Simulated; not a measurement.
hypothetical SiO2 (CdI2 type)

```yaml
crystal:
  lattice:
    - [2.67027, 0.00000, 0.00000]
    - [-1.33513, 2.31252, 0.00000]
    - [0.00000, 0.00000, 4.54229]
  atoms:
    - { symbol: Si, position: [0.00000, 0.00000, 0.00000] }
    - { symbol: O, position: [0.66667, 0.33333, 0.19876] }
    - { symbol: O, position: [0.33333, 0.66667, 0.80124] }
```

E(V) scan at fixed shape, V₀ the volume above. The atoms relax within the cell's symmetry.

Level of theory: r2SCAN+rVV10 (plane waves to 500 eV, PAW, scalar-relativistic). k mesh 14×14×7 (Γ-centred), Fermi-Dirac smearing 0.05 eV. The energy includes the smearing's −TS. Compression counts positive. With the shape held, the modulus is that of even scaling; a crystal free to change shape is softer. SiO2 was placed on the CdI2 prototype; in this space group it isn't among the measured cells at hand, so it is a hypothetical phase, unless it forms under other conditions; the measured cells at hand have space group No. 92 or 136 or 152 or 180 (the last is β-quartz, a high-temperature phase). SiO2 was relaxed with its symmetry unable to fall. ΔE is measured from the relaxed starting cell.

```
V (Å³/atom)  ΔE (meV/atom)
-----------  -------------
7.854                155.2
8.228                 81.2
8.602                 33.7
8.976                  7.9
9.350                  0.0
9.724                  7.0
10.098                26.3
10.472                55.9
10.846            withheld
```

**Question.** Fit a third-order Birch-Murnaghan form (E₀, V₀, B₀, B₀′ free) to the given rows and predict ΔE at V = 10.846.

**Answer.** Least squares on the 8 given rows: ΔE = E₀ + (9V₀B₀/16)·y²·[2 + (B₀′ − 4)y], y = (V₀/V)^(2/3) − 1, with V₀ = 9.349 Å³/atom, B₀ = 158.7 GPa (160.2 GPa = 1 eV/Å³; the term in eV is multiplied by 1000), B₀′ = 3.69, E₀ = 0.00 meV/atom; root-mean-square residual 0.06 meV/atom. At 10.846 the fit gives 93.9 meV/atom; the calculation gives 94.1 meV/atom, so the extrapolation is off by -0.2 (-0.2 %). For the pressure the fit gives -17.9 GPa against the computed -18.0 GPa.

(A scan under strain: stresses follow from slopes of the energy per volume, elastic moduli from its curvatures.)
